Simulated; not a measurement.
According to plane-wave PAW PBE, BaAl4 in the tetragonal phase (I4/mmm; Ba on 2a, Al on 4d, Al on 4e) relaxes to a = 4.569 Å, c = 11.332 Å. Its formation energy from the elements is -0.25 eV/atom, with no fitted shifts.

Electronic character: metallic (no gap).

The workflow started from a Materials Project entry (that database holds measured and hypothetical structures alike); the Crystallography Open Database copy checked does not list it. Its standing as an ambient phase is unchecked. The cell was relaxed with PBE under the symmetry of its start; its stability against distortions is not shown here. Axis ratios of metals converge slowly with the k-mesh, so a and c are less sure than the volume. The references are the lowest solids computed at this level, not always the standard phases. Spin–orbit coupling is left out wherever it is not named.

Potentials: the later of the program's two PAW sets.
